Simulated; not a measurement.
How far is this TiH₃ from the hull?

Theory: DFT PBE, scalar-relativistic, plane waves, PAW. Settings: cutoff 420 eV, Γ-centred meshes spaced at most about 0.3 Å⁻¹, and about 0.25 Å⁻¹ or finer for metals (2π included), Gaussian smearing. No spin polarisation.

Energies over the elements count from the elements' standard structures at the same level (H₂ as a molecule), with no fitted energy shifts.

All energies are static (0 K, no zero-point motion). With hydrogen, zero-point motion can shift formation energies by some tens of meV/atom.

The competitors are the elements and 4 reference phases of this chemical system (from databases or known types: Ti4H5, Ti4H7, TiH, TiH2), relaxed at the same level; other known phases may be missing.

The candidate was reached from: random cell.

```
CELL_PARAMETERS angstrom
3.16550 0.00000 0.00000
-1.58275 2.74140 0.00000
0.00000 0.00000 5.58508
ATOMIC_POSITIONS crystal
Ti 0.33333 0.66667 0.25000
Ti 0.66667 0.33333 0.75000
H 0.33333 0.66667 0.59397
H 0.33333 0.66667 0.90603
H 0.66667 0.33333 0.40603
H 0.66667 0.33333 0.09397
H 0.00000 0.00000 0.25000
H 0.00000 0.00000 0.75000
```

Question: Where does it stand against these competitors?

Answer: Not stable. Its formation energy is -0.283 eV/atom. The lowest competing mixture at this composition is this:

```json
{"phase": "H₂ gas", "space group": "-", "source": "element", "share of atoms": "0.2500", "ΔE_f (eV/atom)": "0.000"}
{"phase": "TiH2", "space group": "I4/mmm (No. 139)", "source": "Materials Project", "share of atoms": "0.7500", "ΔE_f (eV/atom)": "-0.494"}
```

The mixture lies at -0.370 eV/atom, and the candidate lies 87 meV/atom above it (88 meV/atom from unrounded values). The candidate matches no cell in the subsets of the Crystallography Open Database and the Materials Project at hand. Checks: imaginary modes on a 3×3×1 q mesh (to 282i cm⁻¹). So it is a saddle point, neither stable nor metastable. It has the anti-Na3As type.
